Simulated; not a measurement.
FeAgO₂:
```
FeAgO2
1.0
    1.40574     0.81161     6.30245
   -1.40574     0.81161     6.30245
    0.00000    -1.62321     6.30245
Fe Ag O
1 1 2
Direct
  0.50000   0.50000   0.50000
  0.00000   0.00000   0.00000
  0.88594   0.88594   0.88594
  0.11406   0.11406   0.11406
```
The run is spin-polarised; directions of the spins, atom by atom: ↓ 0 0 0. Fe is in a low-spin state, with about 1 μB per cell.

Relaxed with PBEsol. Special points in fractions of this cell's reciprocal vectors: Γ (0.000, 0.000, 0.000); T (0.500, 0.500, 0.500); H2 (0.822, 0.178, 0.500); H0 (0.500, -0.178, 0.178); L (0.500, 0.000, 0.000); S0 (0.339, -0.339, 0.000); S2 (0.661, 0.000, 0.339); F (0.500, 0.000, 0.500).

### Question
List the band energies nearest the Fermi level at these points for DFT-PBEsol with PAW potentials.

### Answer
In eV from the Fermi level; about four levels below and three above (degenerate sets whole), none deeper than 8.9 eV; points with the same levels are listed once.

| k | below | above |
|---|---|---|
| Γ ↑ | -2.86 -2.86 -1.24 -0.89 -0.89 | 1.20 2.46 2.46 |
| T ↑ | -2.39 -2.39 -0.90 -0.90 | 0.19 1.32 2.37 2.37 |
| H2 ↑ | -4.28 -3.74 -2.19 -0.48 | 0.12 0.27 1.87 |
| L ↑ | -2.86 -1.61 -1.05 -0.07 | 0.20 1.75 2.21 |
| S0 ↑ | -4.29 -3.74 -2.19 -0.48 | 0.13 0.27 1.88 |
| F ↑ | -2.86 -2.38 -0.64 -0.07 | 0.23 1.88 2.12 |
| Γ ↓ | -2.88 -2.88 -1.96 -1.96 -1.93 | 0.79 1.89 1.89 |
| T ↓ | -2.40 -2.40 -1.97 -1.97 -0.87 | 1.32 1.80 1.80 |
| H2 ↓ | -2.43 -1.69 -0.99 -0.66 | 1.28 1.38 5.42 |
| L ↓ | -1.99 -1.62 -1.34 -0.98 | 1.30 1.74 1.99 |
| S0 ↓ | -2.43 -1.69 -0.97 -0.67 | 1.29 1.36 5.69 |
| F ↓ | -2.79 -1.43 -1.33 -0.85 | 1.53 1.86 1.92 |

Space group R-3m. The workflow started from a Materials Project entry (that database holds measured and hypothetical structures alike); the Crystallography Open Database files this formula in space group No. 166, but the cells were not matched. Its standing as an ambient phase is unchecked. Symmetry was held in the PBEsol relaxation; its stability against distortions is not shown here. The final state is ferromagnetic, chosen from 5 collinear starts compared on coarse meshes (ties went to the first, and starts can fall back to one state), not a proven ground state. All five starts had low-spin Fe; high spin was not among them. Real AgFeO₂ has high-spin Fe³⁺ with antiferromagnetic coupling, so these levels describe a low-spin model state, not the measured material. No Hubbard U is applied. The run is metallic, whereas the real compound is a semiconductor; semilocal functionals without U, or a wrong spin state or order, can close a gap. Spin–orbit coupling is left out wherever it is not named.

Potentials: the later of the program's two PAW sets.
